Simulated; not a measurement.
Input:

Starting cell, CsICl2 (space group R-3m):

```
CELL_PARAMETERS angstrom
      6.01180     3.47092     8.01199
     -3.00590     1.73546     4.00600
      0.00000    -3.47092     4.00600
ATOMIC_POSITIONS crystal
  Cs 0.00000 0.00000 0.00000
  Cs 0.50000 0.00000 0.00000
  I  0.25000 0.50000 0.50000
  I  0.75000 0.50000 0.50000
  Cl 0.35506 0.71013 0.71013
  Cl 0.85506 0.71013 0.71013
  Cl 0.14494 0.28987 0.28987
  Cl 0.64494 0.28987 0.28987
```

The atoms are displaced by Q × the pattern below (from a DFPT mode at L = (0.5, 0.0, 0.0), largest move 1; Q in Å), at fixed cell. (q is in reciprocal vectors of the primitive cell; the cell shown is doubled to hold the pattern.)

```
atom       x       y       z
----  ------  ------  ------
I3    -0.016  -0.009   0.535
I4     0.016   0.009  -0.535
Cl5   -0.073  -0.042  -0.996
Cl6    0.073   0.042   0.996
Cl7   -0.073  -0.042  -0.996
Cl8    0.073   0.042   0.996
```

Atoms not listed stay in place.

The numbers are results of LDA (plane waves to 420 eV, PAW, scalar-relativistic), not measurements. k mesh 4×7×7 (Γ-centred), Fermi-Dirac smearing 0.05 eV. The energy includes the smearing's −TS. CsICl2 was relaxed with its symmetry unable to fall. Spin-orbit coupling is left out, though I is heavy. The zero of ΔE is the undisplaced structure.

The scan covers Q from -0.280 to 0.280 Å in 13 points.

Q: Which space group does the distorted structure have?

A: C2/m (No. 12), lowered from R-3m.

Q: What is the energy change at Q = 0.280 Å?

A: 2506 meV/cell.

Q: What harmonic wavenumber does the curvature at Q = 0 give?

A: 245 cm⁻¹.

(For displaced atoms, the force is minus the slope of the energy, and its curvature is a force constant, which sets phonon frequencies.)
